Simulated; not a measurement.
W2CH2O2:
```
CELL_PARAMETERS angstrom
      2.94157     0.00000     0.00000
     -1.47078     2.54747     0.00000
      0.00000     0.00000    41.00000
ATOMIC_POSITIONS crystal
  H  0.00000 0.00000 0.41008
  O  0.00000 0.00000 0.43392
  W  0.66667 0.33333 0.46907
  C  0.00000 0.00000 0.50000
  W  0.33333 0.66667 0.53093
  O  0.00000 0.00000 0.56608
  H  0.00000 0.00000 0.58992
```
Free-standing layer in the xy plane with vacuum along z and no interaction between images.

Relaxed with r²SCAN+D4.

Question: All from plane-wave PAW r²SCAN+D4, unless another level is named. Give the electronic character.

Answer: metallic.

Question: And the gap with spin–orbit coupling?

Answer: none.

Question: Predict the work function.

Answer: 2.52 eV.

Space group P-3m1 (M2XT2 MXene (hcp sites)-type). The layer was typed in or built on a layer type; whether it exists free-standing was not checked. The r²SCAN+D4 relaxation kept the symmetry of its start; whether a distortion lowers the energy is not shown. No spin polarisation was allowed. No Hubbard U is applied. Scalar-relativistic: spin–orbit coupling is off unless named, which matters more the heavier the elements.

Potentials: the later of the program's two PAW sets.
